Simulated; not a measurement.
Given:

Ga₂S₃:
```
CELL_PARAMETERS angstrom
      5.56096     3.19629     0.00000
     -5.56096     3.19629     0.00000
     -3.60972     0.00000     6.00209
ATOMIC_POSITIONS crystal
  Ga 0.86413 0.26958 0.38063
  Ga 0.73042 0.13587 0.88063
  Ga 0.55319 0.64033 0.37164
  Ga 0.35967 0.44681 0.87164
  S  0.56305 0.24436 0.49491
  S  0.75564 0.43695 0.99491
  S  0.23899 0.59390 0.48687
  S  0.40610 0.76101 0.98687
  S  0.08986 0.08304 0.01693
  S  0.91696 0.91014 0.51693
```

This is the PBEsol-relaxed structure. Tensor components refer to the Cartesian frame of this cell.

Task: All from PBEsol (plane waves, PAW), unless another level is named. Predict the electronic dielectric constant ε∞ (DFPT).

Result: 6.17 (xx), 6.28 (yy), 6.44 (zz).

Task: And the Born charges (a third of the trace)?

Result: Ga +2.61 to +2.63, S -1.84 to -1.61 e.

Space group Cc. The workflow started from a Materials Project entry (that database holds measured and hypothetical structures alike); the Crystallography Open Database files this formula in space group No. 9, but the cells were not matched. Its standing as an ambient phase is unchecked. The cell was relaxed with PBEsol under the symmetry of its start; whether a distortion lowers the energy is not shown. Scalar-relativistic: spin–orbit coupling is off unless named, which matters more the heavier the elements.

Potentials: the later of the program's two PAW sets.
